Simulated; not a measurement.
AcSe2 (fluorite structure)

Level of theory: DFT, PBE, scalar-relativistic, no spin polarisation; plane waves to 600 eV with PAW datasets, 8×8×8 k-mesh, Gaussian smearing of 0.05 eV; PAW files: the program's generated set soft_2.

Space group Fm-3m (No. 225). a = 7.360 Å, b = 7.360 Å, c = 7.360 Å, α = 90.00°, β = 90.00°, γ = 90.00°
```csv
atom,site,symmetry,x,y,z
Ac,4a,m-3m,0.0000,0.0000,0.0000
Se,8c,-43m,0.2500,0.7500,0.7500
```

The structure was built from a prototype; whether the compound forms in it isn't claimed.

The cell above was scaled in volume, its shape and atoms being fixed by the lattice's symmetry. Energies are counted from the cell above.

The cell is relaxed to zero pressure at this level.

| V (Å³/atom) | ΔE (meV/atom) | P from the stress (GPa) |
| --- | --- | --- |
| 31.395 | 16.26 | 2.98 |
| 31.894 | 8.37 | 2.08 |
| 32.558 | 2.02 | 0.99 |
| 33.223 | 0.00 | 0.00 |
| 33.887 | 1.91 | -0.90 |
| 34.552 | 7.35 | -1.71 |
| 35.548 | 21.43 | -2.78 |
| 36.545 | 41.69 | -3.70 |

Problem. Do the energies and the pressures agree? Compare −ΔE/ΔV between neighbouring points (1 meV/Å³ = 0.1602 GPa) with the mean of their pressures.

Solution. 
```json
{"interval (Å³/atom)": "31.40 to 31.89", "−ΔE/ΔV (GPa)": "2.5", "mean P (GPa)": "2.5"}
{"interval (Å³/atom)": "31.89 to 32.56", "−ΔE/ΔV (GPa)": "1.5", "mean P (GPa)": "1.5"}
{"interval (Å³/atom)": "32.56 to 33.22", "−ΔE/ΔV (GPa)": "0.5", "mean P (GPa)": "0.5"}
{"interval (Å³/atom)": "33.22 to 33.89", "−ΔE/ΔV (GPa)": "-0.5", "mean P (GPa)": "-0.5"}
{"interval (Å³/atom)": "33.89 to 34.55", "−ΔE/ΔV (GPa)": "-1.3", "mean P (GPa)": "-1.3"}
{"interval (Å³/atom)": "34.55 to 35.55", "−ΔE/ΔV (GPa)": "-2.3", "mean P (GPa)": "-2.2"}
{"interval (Å³/atom)": "35.55 to 36.54", "−ΔE/ΔV (GPa)": "-3.3", "mean P (GPa)": "-3.2"}
```
They differ by 0.02 GPa at most.

Problem. What do the two routes give for V0, B0 and B0′?

Solution. A third-order Birch–Murnaghan fit of the energies: V0 = 33.22 Å³/atom, B0 = 47 GPa, B0′ = 4.1. A polynomial of P in ln V, with B = −dP/d ln V at P = 0: V0 = 33.22 Å³/atom, B0 = 47 GPa, B0′ = 4.0.

B0·V0 = 47.2 GPa × 33.22 Å³ = 9.79 eV/atom sets the scale: near the minimum ΔE ≈ ½ B0 V0 x², with x = V/V0 − 1, and a pressure of 0.5 GPa squeezes the volume by about 1 %. At the ends of the curve: x = −5.5 % predicts 14.8 meV/atom and the run gives 16.3; x = +10.0 % predicts 49.0 meV/atom and the run gives 41.7. The curve is steeper than the parabola on the compressed side and flatter on the expanded side: the bulk modulus rises with pressure.

Scalar-relativistic only: spin–orbit splittings of the heavy atoms' levels are missing. The cell is a metal with an odd number of electrons, and spin polarisation wasn't tried. A displaced or strained copy of the relaxed cell lay 1.5 meV/atom lower, so the structure isn't a true minimum at this level, unless the mesh, which matters in a metal, makes it so.

Run times: 9 of the runs behind this (PBE single point; inputs of 3 atoms) needed 5.3 to 27 s of wall time each (median 7.2 s), on 2 threads of Intel Xeon Platinum 8375C (Ice Lake). Launch command: `dft run input.yaml --threads 2 --pin off --max-ram 3072MiB --backend cpu --events-out ev --progress --plain --runs-dir out`. The hosts were shared with other jobs. The program was a development build.
